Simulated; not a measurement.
The relaxed structure here is a generated cell of WC: the first start was made by placing the elements on the sites of a structure type, and the end was not matched to a known phase here, so it may be hypothetical. Known forms of WC include space group No. 187.

A relaxed structure of WC. Space group P2₁3 (No. 198), AFLOW prototype AB_cP8_198_a_a (B20, as in FeSi). These are PBE (plane waves to 420 eV, PAW, scalar-relativistic) values and carry that method's errors.

```xyz
8
Lattice="4.4035 0.0000 0.0000 0.0000 4.4035 0.0000 0.0000 0.0000 4.4035" Properties=species:S:1:pos:R:3 pbc="T T T"
W      0.6096     0.6096     0.6096
W      2.8114     1.5921     3.7938
W      3.7938     2.8114     1.5921
W      1.5921     3.7938     2.8114
C      3.7333     3.7333     3.7333
C      1.5315     2.8719     0.6702
C      0.6702     1.5315     2.8719
C      2.8719     0.6702     1.5315
```

For WC, the volume per atom is 10.67 Å³ and the density is 15.24 g/cm³. The band gap is no gap (metallic). The density of states at the Fermi level comes out as about 0.48 states/eV/atom (0.05 eV Fermi–Dirac broadening, 11×11×11 k-mesh) and the shortest distances is C–W 2.22 Å; W–W 2.70 Å; C–C 2.72 Å. The k-mesh is 11×11×11.

Band energies at high-symmetry points (eV from the Fermi level; labels of this space group; no spin-orbit coupling), from −5 eV up to 1.5 eV:

| point | energies |
|---|---|
| Γ | -3.93 -3.93 -3.73 -3.73 -3.73 -1.91 -1.91 -1.91 1.26 1.26 1.26 |
| X | -4.39 -4.39 -3.66 -3.66 -2.94 -2.94 -2.58 -2.58 -0.99 -0.99 1.01 1.01 1.52 1.52 |
| M | -2.70 -2.70 -2.59 -2.59 -1.76 -1.76 -0.73 -0.73 -0.71 -0.71 0.76 0.76 |
| R | -4.63 -4.63 -4.63 -4.63 -4.33 -4.33 -4.33 -4.33 -0.08 -0.08 -0.08 -0.08 0.57 0.57 0.57 0.57 |
| X1 | -4.39 -4.39 -3.66 -3.66 -2.94 -2.94 -2.58 -2.58 -0.99 -0.99 1.01 1.01 1.52 1.52 |

No spin polarisation in the result.

The run could not lose the symmetry of its start; a randomly shaken copy of 8 atoms returns to this structure.
